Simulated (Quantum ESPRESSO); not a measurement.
## Kohn-Sham bands of Te$_{2}$Mo monolayer

```
Te2Mo
1.0
    3.56565     0.00000     0.00000
   -1.78282     3.08794     0.00000
    0.00000     0.00000    17.57933
Te Mo
2 1
Direct
  0.33333   0.66667   0.89819
  0.33333   0.66667   0.10181
  0.66667   0.33333   0.00000
```

Materials Project entry mp-602; symmetrised, unrelaxed at this level. Level: PBEsol, no spin polarisation, no spin-orbit coupling; pw.x of Quantum ESPRESSO at 66 Ry with PseudoDojo potentials, 12×12×1 k-points, Wannier90. Density: 12×12×1 mesh, cold smearing 0.01 Ry. The layer is cut from the bulk entry, unrelaxed, and repeats every 17.6 Å along c. Spin-orbit coupling is left out although heavy elements are present.

Energies are relative to the valence-band maximum; weights are on the orthonormalised atomic waves of the pseudopotential files, averaged over the group. 46 electrons a cell are treated as valence.

Q: Into which isolated groups do the bands fall, where do they lie and what are they made of?

A: 
| bands | from (eV) | to (eV) | filling | weight on atomic waves |
|---|---|---|---|---|
| 1 | -60.60 | -60.59 | filled | Mo 4s 97 % |
| 2–11 | -36.43 | -36.32 | filled | Te 4d 100 % |
| 12–14 | -34.77 | -34.64 | filled | Mo 4p 98 % |
| 15–16 | -12.54 | -10.10 | filled | Te 5s 80 %, Mo 4d 8 %, Mo 5s 8 % |
| 17–23 | -5.32 | 0.00 | filled | Te 5p 56 %, Mo 4d 37 % |

The Kohn-Sham gap over both meshes and the path is 1.04 eV.
